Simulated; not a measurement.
An input:

Input:
```yaml
crystal:
  lattice:
    - [6.6591250072, 0.0, 0.0]
    - [-3.3295625036, 5.7669714232, 0.0]
    - [0.0, 0.0, 4.1507286254]
  atoms:
    - { symbol: Y, position: [0.0, 0.6499841192, 0.0] }
    - { symbol: Y, position: [0.6499841192, 0.0, 0.0] }
    - { symbol: Y, position: [0.3500158808, 0.3500158808, 0.0] }
    - { symbol: Si, position: [0.6666666667, 0.3333333333, 0.5] }
    - { symbol: Si, position: [0.3333333333, 0.6666666667, 0.5] }
    - { symbol: Si, position: [0.0, 0.2862552206, 0.5] }
    - { symbol: Si, position: [0.2862552206, 0.0, 0.5] }
    - { symbol: Si, position: [0.7137447794, 0.7137447794, 0.5] }
kpoints:
  mp_grid: { grid: [7, 7, 10] }
hamiltonian:
  xc: r2scan
  pseudopotentials: { kind: paw }
scf:
  occupations: { method: gaussian, width: 0.05 }
relax:
  f_tol: 0.002
  max_steps: 60
  cell: { stress_tol: 0.015 }
output: { eigenvalues: true }
```

**Question.** How many symmetry operations and irreducible k-points will the run report?

**Answer.** 12 operations, 48 of 490 k-points.

**Question.** With a cutoff of 500 eV, how many plane waves at Γ?

**Answer.** 4047.

It took very roughly 4 core-minutes on shared server cores.

Space group P-62m. The start of the workflow was typed in or built on a structure type; neither database checked (COD, Materials Project) lists it. Its standing as an ambient phase is unchecked. Symmetry was held in the r²SCAN relaxation; whether a distortion lowers the energy is not shown. No spin polarisation was allowed.

Potentials: the later of the program's two PAW sets.

The program is a plane-wave DFT code.
